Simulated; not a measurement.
Hf₃N₄ (I-43d), relaxed with r²SCAN (plane waves, PAW): a = 6.708 Å, b = 6.708 Å, c = 6.708 Å, α = 90.00°, β = 90.00°, γ = 90.00°.

gap (eV): 1.35
ΔH_f (eV/atom): -1.78
B₀ by P(V) fit (GPa): 206

**Question.** The same phase is relaxed and computed with PBEsol in the same code. What are the cell and these values now?

**Answer.** a = 6.651 Å, b = 6.651 Å, c = 6.651 Å, α = 90.00°, β = 90.00°, γ = 90.00°.

- gap (eV): 1.02
- ΔH_f (eV/atom): -1.71
- B₀ by P(V) fit (GPa): 240

All cells were relaxed under the symmetry of their starts (and spin orders); stability against distortions was not tested throughout. Rows with no word on spin ran without spin polarisation. Spin–orbit coupling is left out wherever it is not named.

Potentials: the later of the program's two PAW sets.

The program is a plane-wave DFT code.

Formation energies count from the lowest solids of the elements computed at the same level, not from gases.
